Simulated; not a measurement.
Consider the following.

BaAg2SnSe4:
```yaml
crystal:
  lattice:
    - [-3.57617, 3.85127, 4.27400]
    - [3.57617, -3.85127, 4.27400]
    - [3.57617, 3.85127, -4.27400]
  atoms:
    - { symbol: Ba, position: [0.00000, 0.00000, 0.00000] }
    - { symbol: Ag, position: [0.32204, 0.82204, 0.50000] }
    - { symbol: Ag, position: [0.67796, 0.17796, 0.50000] }
    - { symbol: Sn, position: [0.50000, 0.50000, 0.00000] }
    - { symbol: Se, position: [0.51652, 0.53120, 0.39885] }
    - { symbol: Se, position: [0.13235, 0.11768, 0.60115] }
    - { symbol: Se, position: [0.48348, 0.88232, 0.01467] }
    - { symbol: Se, position: [0.86765, 0.46880, 0.98533] }
```

This is the PBE-relaxed structure. Tensor components refer to the Cartesian frame of this cell.

Task: All from plane-wave PAW PBE, unless another level is named. Give the electron effective mass.

Result: 0.19, 0.31, 0.44 mₑ (principal values).

Task: Next, the hole effective mass?

Result: 0.24, 0.40, 0.57 mₑ (principal values).

Task: Next, the band gap?

Result: 0.18 eV (indirect).

Task: Predict the valence-band maximum.

Result: at X (k = 0.500, 0.500, 0.500).

Task: What about the weight of the conduction-edge state by species (Voronoi cells)?

Result: Se 56 %, Ag 26 %, Sn 13 %, Ba 5 %.

Task: Next, the weight of the valence-edge state by species (Voronoi cells)?

Result: Se 60 %, Ag 39 %.

Space group I222. The workflow started from a Materials Project entry (that database holds measured and hypothetical structures alike); the Crystallography Open Database files this formula in space group No. 23, but the cells were not matched. Its standing as an ambient phase is unchecked. The cell was relaxed with PBE under the symmetry of its start; whether a distortion lowers the energy is not shown. No spin polarisation was allowed. Scalar-relativistic: spin–orbit coupling is off unless named, which matters more the heavier the elements.

Potentials: the later of the program's two PAW sets.
